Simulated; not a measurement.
Given:

AlBN2:
```yaml
crystal:
  lattice:
    - [2.84984, 0.00000, 0.00000]
    - [-1.42492, 2.46803, 0.00000]
    - [0.00000, 0.00000, 4.66471]
  atoms:
    - { symbol: B, position: [0.33333, 0.66667, 0.01908] }
    - { symbol: N, position: [0.33333, 0.66667, 0.34420] }
    - { symbol: Al, position: [0.66667, 0.33333, 0.50070] }
    - { symbol: N, position: [0.66667, 0.33333, 0.90602] }
```

This is the PBEsol-relaxed structure. Tensor components refer to the Cartesian frame of this cell.

### Question
All from PBEsol in a plane-wave PAW code, unless another level is named. Give the Young's modulus.

### Answer
356 GPa.

### Question
What about the elastic constants (relaxed ions, GPa)?

### Answer
C11 = 434, C12 = 162, C13 = 114, C14 = -27.3, C33 = 636, C44 = 118.

### Question
Give the vibrational entropy at 300 K.

### Answer
8.4 J/(K·mol of atoms).

Space group P3m1. The start of the workflow was typed in or built on a structure type; neither database checked (COD, Materials Project) lists it. Whether it is the stable phase at ambient conditions was not checked. The PBEsol relaxation kept the symmetry of its start; whether a distortion lowers the energy is not shown.

Potentials: the earlier of the program's two PAW sets. The files were generated under PBE; for other functionals the program regenerates the frozen cores, and for LDA and PBEsol the local potential too.
